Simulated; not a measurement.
Problem. TlCl (CsCl type, space group No. 221) is relaxed with PBE+D3(BJ) (plane waves, PAW). What lattice parameters of the conventional cell result?

Solution. a = 3.917 Å.

Problem. Is it a metal or does it have a gap at this level?

Solution. A gap of 2.23 eV, direct.

Space group Pm-3m (CsCl type). The cell was relaxed with PBE+D3(BJ) under the symmetry of its start; phonons on a q-mesh show weakly imaginary modes. Spin–orbit coupling is left out wherever it is not named.

Potentials: the later of the program's two PAW sets.
